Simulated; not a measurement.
**What DFT gives for HfC**

```yaml
crystal:
  lattice:
    - [-2.21507, -0.06303, 2.21092]
    - [2.18252, -4.57168, 2.30442]
    - [2.24218, 4.50530, 2.11198]
  atoms:
    - { symbol: Hf, position: [0.00360, 0.01017, 0.02208] }
    - { symbol: Hf, position: [0.98016, 0.47938, 0.47934] }
    - { symbol: Hf, position: [0.54845, 0.00060, 0.49394] }
    - { symbol: Hf, position: [0.50373, 0.50601, 0.99148] }
    - { symbol: C, position: [0.00271, 0.25217, 0.75676] }
    - { symbol: C, position: [0.99765, 0.75430, 0.26932] }
    - { symbol: C, position: [0.46780, 0.23925, 0.23028] }
    - { symbol: C, position: [0.47678, 0.74528, 0.74424] }
```

The numbers come from plane-wave PAW DFT: r2SCAN, no spin polarisation, 500 eV, 6×4×4 (shifted by 0.5, 0, 0 steps) k points, fermi-dirac occupations (width 0.1 eV). Nothing was relaxed.

Task: Where is the largest force?

Result: The largest is on Hf1: 5.87 eV/Å, components (-2.98, -1.49, -4.83). It makes 142° with the line to a nearest neighbour, C7 at 2.00 Å, pointing away from it.

Task: What do density and ELF say about some of the short contacts?

Result: Hf–C at 2.00 Å: least valence density 0.93 e/Å³ and ELF 0.39 there. Both are smooth PAW fields, read partly inside the augmentation spheres.

Task: What happens at the Fermi level?

Result: It is a metal, with about 0.33 states/eV a cell as the mean within 0.25 eV of the Fermi level, mostly C p (62 %) and Hf d (33 %).

Task: What does the stress say?

Result: The pressure is 40.9 GPa (compression positive), so with the atoms held at these fractions the cell would first expand; the forces are large, so a full relaxation may end otherwise. The principal stresses 24.6, 46.5, 51.7 GPa differ, so its shape would change too.

Task: Is it stable against the elements?

Result: -0.76 eV an atom against the elements' usual phases (free molecules for gases, crystals otherwise, with no correction for O₂ or N₂), so it is bound against them; other compounds may still compete. Relaxing would lower it.

Origin: a known structure type with other elements, at an estimated volume, so it need not be a known compound. Caveats: the k mesh is coarse if the cell is a metal; atoms or cell far from equilibrium.

Time and hardware: the run behind this (8 atoms in its input) took 95 s (wall time) on one thread (processor not recorded). The command was `dft run input.yaml --threads 1 --pin off --max-ram 2560MiB --backend cpu --events-out ev --progress --plain --runs-dir out`. The program was a development build.
